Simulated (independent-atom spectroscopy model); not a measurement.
Electron backscattering and penetration of TbAl₁₀Fe₂

Material: TbAl₁₀Fe₂, density 4.528 g/cm³ (from a DFT-relaxed cell). Monte Carlo simulation with 6000 electron tracks, free-atom Dirac elastic cross sections and the Joy-Luo stopping power; no straggling, secondaries or channelling.

Beam tilt 30° from the normal.

```
beam (keV)  backscatter coefficient  mean exit energy / beam energy  depth holding 99 % of tracks (nm)  median deposition depth (nm)  radius holding 90 % of exits (nm)
         3                     0.30                            0.68                                 96                            28                                 52
        10                     0.31                            0.70                                620                           190                                380
        15                     0.31                            0.70                               1200                           380                                730
```

Run: 0.81 s of CPU time on 1 thread of Intel(R) Xeon(R) Processor @ 2.60GHz (shared host), peak memory 0.87 GiB.
